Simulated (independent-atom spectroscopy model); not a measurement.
Neutron scattering length density of Ti₄GaC₃

Material: Ti₄GaC₃, density 5.172 g/cm³ (from a DFT-relaxed cell). Computed from tabulated neutron scattering lengths and cross sections; absorption goes as the wavelength, and magnetic scattering is left out.

Input settings:

```yaml
task: "neutron"
elements: ["Ti", "Ga", "C"]
counts: [4, 1, 3]
density: 5.172   # g/cm^3
wavelength: 4.75   # A
hydrogen: "none present"
```

Wavelength 4.75 Å.

```
Scattering length density                                : 1.44 × 10⁻⁶ Å⁻²
Critical q                                               : 0.00851 Å⁻¹
Absorption coefficient                                   : 0.750 cm⁻¹
Incoherent coefficient                                   : 0.122 cm⁻¹
N × coherent cross section (no crystal structure)        : 0.307 cm⁻¹
1/e length, absorption and incoherent                    : 11.5 mm
X-ray scattering length density at Cu Kα (rₑNΣf₁, Henke) : 40.4 × 10⁻⁶ Å⁻²
```
